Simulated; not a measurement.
Input file for the program:

Input:
```yaml
crystal:
  lattice:
    - [6.775486, 0.0, 0.0]
    - [0.0, 7.44, 0.0]
    - [0.0, 0.0, 28.0]
  periodic: [true, true, false]
  atoms:
    - { symbol: As, position: [0.5, 0.3333333, 0.5159429] }
    - { symbol: As, position: [0.5, 0.6666667, 0.4840571] }
    - { symbol: As, position: [0.8169873, 0.1666667, 0.4840571] }
    - { symbol: As, position: [0.8169873, 0.8333333, 0.5159429] }
    - { symbol: As, position: [0.1830127, 0.1666667, 0.4840571] }
    - { symbol: As, position: [0.1830127, 0.8333333, 0.5159429] }
kpoints:
  mp_grid: { grid: [4, 4, 1] }
hamiltonian:
  xc: r2scan
  dispersion: d4
  pseudopotentials: { kind: paw }
scf:
  occupations: { method: gaussian, width: 0.05 }
relax:
  f_tol: 0.02
  max_steps: 150
  cell: {}
output:
  eigenvalues: true
```

Output (shortened):

```
Pseudopotential: As, paw, valence charge 15
Functional definition: r2SCAN
Crystal: 6 atoms, lattice volume = 1411.469 Å³
Basis set: ecut = 500 eV, 35881 PW (Γ), exchange–correlation on 200×240×864 points (64 copies of the dense FFT grid, shifted against one another)
Bands: 54, of which v1, the nominal top of the filled ones, is band 45 counted from 1 (44 counted from 0)
Symmetry: 4 space group operations
Space group: P2/m (ITA 10), of the structure as read, at distance tolerance 1.1e-4 Å
k-points: 9 of 16
SCF 1 converged in 9 iterations: F = -29183.078183 eV  dr2 = 2.48e-8
relax step   1: F+E_penalty+E_count = -29183.07818284 eV  Δ(F+E_penalty+E_count) = +0.000e0 eV  max|allowed force component| = 8.493e-1 eV/Å  Δτ_max = 0.0000 Å  P = -2.971 N/m  Ω = 1411.469 Å³  fix = [c, alpha, beta]  reactions: c  0.000 N/m; alpha  0.000 …
Crystal: 6 atoms, lattice volume = 1289.796 Å³
Basis set: ecut = 500 eV, 32741 PW (Γ), exchange–correlation on 200×240×864 points (64 copies of the dense FFT grid, shifted against one another)
SCF 2 converged in 9 iterations: F = -29184.500730 eV  dr2 = 4.13e-7
relax step   2: F+E_penalty+E_count = -29184.50073032 eV  Δ(F+E_penalty+E_count) = -1.423e0 eV  max|allowed force component| = 7.763e-1 eV/Å  Δτ_max = 0.1902 Å  P = -2.500 N/m  Ω = 1289.796 Å³  energy of the carried Pulay correction = +1.517e-3 eV  fix = [c, …
Crystal: 6 atoms, lattice volume = 1223.403 Å³
Basis set: ecut = 500 eV, 31061 PW (Γ), exchange–correlation on 200×240×864 points (64 copies of the dense FFT grid, shifted against one another)
the search or the solves at the SCF's close seem to have found levels that the self-consistency loop had missed (the run counts 1) …
SCF 3 converged in 8 iterations: F = -29185.252228 eV  dr2 = 1.11e-7
relax step   3: F+E_penalty+E_count = -29185.25222770 eV  Δ(F+E_penalty+E_count) = -7.515e-1 eV  max|allowed force component| = 7.364e-1 eV/Å  Δτ_max = 0.1964 Å  P = -3.592 N/m  Ω = 1223.403 Å³  energy of the carried Pulay correction = +2.403e-3 eV  fix = [c, …
Crystal: 6 atoms, lattice volume = 1111.146 Å³
Basis set: ecut = 500 eV, 28123 PW (Γ), exchange–correlation on 200×240×864 points (64 copies of the dense FFT grid, shifted against one another)
SCF 4 converged in 7 iterations: F = -29185.892950 eV  dr2 = 2.50e-7
relax step   4: F+E_penalty+E_count = -29185.89295035 eV  Δ(F+E_penalty+E_count) = -6.407e-1 eV  max|allowed force component| = 1.136e0 eV/Å  Δτ_max = 0.0680 Å  P = -2.136 N/m  Ω = 1111.146 Å³  energy of the carried Pulay correction = +4.010e-3 eV  fix = [c, …
Crystal: 6 atoms, lattice volume = 1017.298 Å³
Basis set: ecut = 500 eV, 25905 PW (Γ), exchange–correlation on 200×240×864 points (64 copies of the dense FFT grid, shifted against one another)
SCF 5 converged in 7 iterations: F = -29186.327607 eV  dr2 = 7.94e-8
relax step   5: F+E_penalty+E_count = -29186.32760714 eV  Δ(F+E_penalty+E_count) = -4.347e-1 eV  max|allowed force component| = 4.423e-1 eV/Å  Δτ_max = 0.0768 Å  P = +0.158 N/m  Ω = 1017.298 Å³  energy of the carried Pulay correction = +5.467e-3 eV  fix = [c, …
Crystal: 6 atoms, lattice volume = 996.338 Å³
Basis set: ecut = 500 eV, 25289 PW (Γ), exchange–correlation on 200×240×864 points (64 copies of the dense FFT grid, shifted against one another)
SCF 6 converged in 6 iterations: F = -29186.357924 eV  dr2 = 4.32e-7
relax step   6: F+E_penalty+E_count = -29186.35792411 eV  Δ(F+E_penalty+E_count) = -3.032e-2 eV  max|allowed force component| = 1.556e-1 eV/Å  Δτ_max = 0.0678 Å  P = +0.399 N/m  Ω = 996.338 Å³  energy of the carried Pulay correction = +5.808e-3 eV  fix = [c, …
Crystal: 6 atoms, lattice volume = 1013.659 Å³
Basis set: ecut = 500 eV, 25817 PW (Γ), exchange–correlation on 200×240×864 points (64 copies of the dense FFT grid, shifted against one another)
SCF 7 converged in 6 iterations: F = -29186.379957 eV  dr2 = 2.96e-7
relax step   7: F+E_penalty+E_count = -29186.37995664 eV  Δ(F+E_penalty+E_count) = -2.203e-2 eV  max|allowed force component| = 1.248e-1 eV/Å  Δτ_max = 0.0495 Å  P = -0.131 N/m  Ω = 1013.659 Å³  energy of the carried Pulay correction = +5.526e-3 eV  fix = [c, …
Crystal: 6 atoms, lattice volume = 1014.845 Å³
Basis set: ecut = 500 eV, 25813 PW (Γ), exchange–correlation on 200×240×864 points (64 copies of the dense FFT grid, shifted against one another)
SCF 8 converged in 6 iterations: F = -29186.386109 eV  dr2 = 1.84e-7
relax step   8: F+E_penalty+E_count = -29186.38610928 eV  Δ(F+E_penalty+E_count) = -6.153e-3 eV  max|allowed force component| = 7.276e-2 eV/Å  Δτ_max = 0.0349 Å  P = -0.079 N/m  Ω = 1014.845 Å³  energy of the carried Pulay correction = +5.506e-3 eV  fix = [c, …
Crystal: 6 atoms, lattice volume = 1010.341 Å³
Basis set: ecut = 500 eV, 25749 PW (Γ), exchange–correlation on 200×240×864 points (64 copies of the dense FFT grid, shifted against one another)
SCF 9 converged in 5 iterations: F = -29186.388161 eV  dr2 = 1.54e-8
relax step   9: F+E_penalty+E_count = -29186.38816065 eV  Δ(F+E_penalty+E_count) = -2.051e-3 eV  max|allowed force component| = 1.385e-2 eV/Å  Δτ_max = 0.0076 Å  P = -0.009 N/m  Ω = 1010.341 Å³  energy of the carried Pulay correction = +5.579e-3 eV  fix = [c, …
Crystal: 6 atoms, lattice volume = 1010.341 Å³
Basis set: ecut = 500 eV, 25749 PW (Γ), exchange–correlation on 180×192×864 points (64 copies of the dense FFT grid, shifted against one another)
SCF 10 converged in 6 iterations: F = -29186.385322 eV  dr2 = 1.43e-11
relax step  10: F+E_penalty+E_count = -29186.38532152 eV  Δ(F+E_penalty+E_count) = +2.839e-3 eV  max|allowed force component| = 1.378e-2 eV/Å  Δτ_max = 0.0000 Å  P = -0.015 N/m  Ω = 1010.341 Å³  fix = [c, alpha, beta]  reactions: c  0.000 N/m; alpha  0.000 …
SCF converged after 6 iterations
Free energy (F): -29186.385322 eV
Harris-Foulkes:  -29186.385322 eV  (|F-HF|=5.46e-11)
Internal energy: -29186.385322 eV  (E = F + TS)
E sigma→0 (E₀):  -29186.385322 eV
Fermi energy:    -5.058644 eV
--- Per-component energies (eV) ---
  E_band       = -2811.364711
  E_kinetic    = 612.395413
  E_local      = -133687.472777  (includes V_loc(G=0)·N_el)
  E_nonlocal   = -4021.445761
  E_hartree    = 66717.111985
  E_xc         = -442.163342
  E_vxc        = -503.917079  (∫ρ·V_xc dr)
  E_paw        = -11082.341041  (= ΣΔE_a)
  E_vpaw       = 1326.831070  (= ΣTr[D̂ρ^β])
  E_aug_tail   = -0.000037  (compensation charges beyond the density's cutoff)
  E_vtau       = 28.020767  (kinetic-family band-sum trace: ∫τ·v_τ [+ j·A + Jᵃ·Aᵃ] dr)
  E_ewald      = 52726.662746
  E_disp       = -0.388063  (pairwise vdW)
  E_core_change = -8.744447  (= ΣΔE_core)
  E_smearing   =  0.000000  (= −TS)
  E_closure    = 0.000000  (closes the sum)
  Σ components = -29186.385322   (vs F -29186.385322, Δ=0.00e0)
--- Forces (eV/Å), atoms counted from 1 ---
  atom   1  As     0.00000000    -0.01378265    -0.00302273
  atom   2  As     0.00000000     0.01378265     0.00302273
  atom   3  As     0.00507507     0.00741570     0.00450991
  atom   4  As     0.00507507    -0.00741570    -0.00450991
  atom   5  As    -0.00507507     0.00741570     0.00450991
  atom   6  As    -0.00507507    -0.00741570    -0.00450991
  max |Σ_I F_I| component: 0.00e0 eV/Å
--- 2D stress c σ (N/m, compression-positive) ---
       -0.005685       0.000000       0.000000
        0.000000      -0.024655       0.000000
        0.000000       0.000000       0.000000
  P = ½ c Tr σ = -0.0152 N/m
--- Band table (eV; the first three rows and the last of 9) ---
  k-point 0: bands = ["-41.5002", "-41.4591", "-41.4586", "-41.4571", "-41.4448", "-41.4247", "-41.4246", "-41.4029", "-41.4004", "-41.3961", "-41.3958", "-41.3763", "-41.3711", "-41.3661", "-41.3629", "-41.3539", "-41.3492", "-41.3478", "-41.3390", …
  k-point 1: bands = ["-41.4989", "-41.4615", "-41.4593", "-41.4541", "-41.4445", "-41.4371", "-41.4115", "-41.4025", "-41.4008", "-41.3967", "-41.3909", "-41.3802", "-41.3798", "-41.3633", "-41.3624", "-41.3550", "-41.3493", "-41.3428", "-41.3390", …
  k-point 2: bands = ["-41.4975", "-41.4631", "-41.4594", "-41.4518", "-41.4443", "-41.4434", "-41.4037", "-41.4024", "-41.3987", "-41.3966", "-41.3922", "-41.3848", "-41.3810", "-41.3668", "-41.3618", "-41.3567", "-41.3433", "-41.3397", "-41.3385", …
  k-point 8: bands = ["-41.4868", "-41.4569", "-41.4536", "-41.4506", "-41.4397", "-41.4350", "-41.4166", "-41.4159", "-41.4094", "-41.4015", "-41.3896", "-41.3740", "-41.3629", "-41.3604", "-41.3586", "-41.3523", "-41.3500", "-41.3497", "-41.3420", …
  ° read free of the cell's end (the report's vacuum.weakly_bound_levels)
--- Relaxed structure (9 steps of the walk, 9 accepted, 1 SCFs on fresh bases) ---
  F+E_penalty+E_count = -29186.38532152 eV   max|allowed force component| = 1.378e-2 eV/Å   (the final SCF, on the basis selected at the relaxed cell)
  cell:  # Å, volume = 1010.3407 Å³
    - [5.595059172188295, 0.0, -3.590557743999854e-112]
    - [0.0, 6.449189496465254, 1.1668798919512708e-95]
    - [-1.4838141032539351e-111, 4.391483464332739e-95, 28.0]
  atoms:
    - { symbol: As, position: [0.5, 0.3516844312612338, 0.5278852309224693] }
    - { symbol: As, position: [0.5, 0.648315568738766, 0.47211476907753064] }
    - { symbol: As, position: [0.7746081152707042, 0.15468180172507265, 0.47462162242825073] }
    - { symbol: As, position: [0.7746081152707042, 0.8453181982749272, 0.5253783775717492] }
    - { symbol: As, position: [0.22539188472929564, 0.15468180172507265, 0.47462162242825073] }
    - { symbol: As, position: [0.22539188472929564, 0.8453181982749272, 0.5253783775717492] }
```

Cost: about 24 core-minutes (a rough figure) on shared cores.

The layer was typed in or built on a layer type; whether it exists free-standing was not checked. Symmetry was held in the r²SCAN+D4 relaxation; its stability against distortions is not shown here. Spin–orbit coupling is left out wherever it is not named.

Potentials: the later of the program's two PAW sets.

The program is a plane-wave DFT code.
